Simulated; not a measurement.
Consider the following.

hypothetical Ag (diamond)

```cif
data_Ag8
_chemical_formula_sum 'Ag8'
_space_group_name_H-M_alt 'Fd-3m :1'
_space_group_IT_number 227
_space_group_name_Hall 'F 4d 2 3 -1d'
_cell_length_a 6.21783
_cell_length_b 6.21783
_cell_length_c 6.21783
_cell_angle_alpha 90.000
_cell_angle_beta 90.000
_cell_angle_gamma 90.000
loop_
_atom_site_label
_atom_site_type_symbol
_atom_site_symmetry_multiplicity
_atom_site_Wyckoff_symbol
_atom_site_fract_x
_atom_site_fract_y
_atom_site_fract_z
_atom_site_occupancy
Ag1 Ag 8 a 0.00000 0.00000 0.00000 1
```
(The calculation used a cell of 2 atoms; values per cell refer to that cell.)

Equation-of-state scan: isotropic scaling of the cell above, V₀ being its volume. Symmetry pins the atoms to their sites.

Level of theory: PBE (plane waves to 420 eV, PAW, scalar-relativistic). k mesh 13×13×13 (Γ-centred), Fermi-Dirac smearing 0.05 eV. Energies are smeared free energies. Compression counts positive. Ag was placed on the diamond prototype; in this space group it isn't among the measured cells at hand, so it is a hypothetical phase, unless it forms under other conditions; the measured ambient cells at hand have space group No. 225. Ag was relaxed with its symmetry unable to fall. ΔE is measured from the relaxed starting cell.

The scan covers V/V₀ from 0.940 to 1.060 in 9 points.

### Question
What bulk modulus B₀ follows from a third-order Birch-Murnaghan fit?

### Answer
30.2 GPa.

### Question
What is the fitted pressure derivative B₀′?

### Answer
5.7.

(Under strain, the slope of the energy per volume gives the stress and its curvature an elastic modulus.)
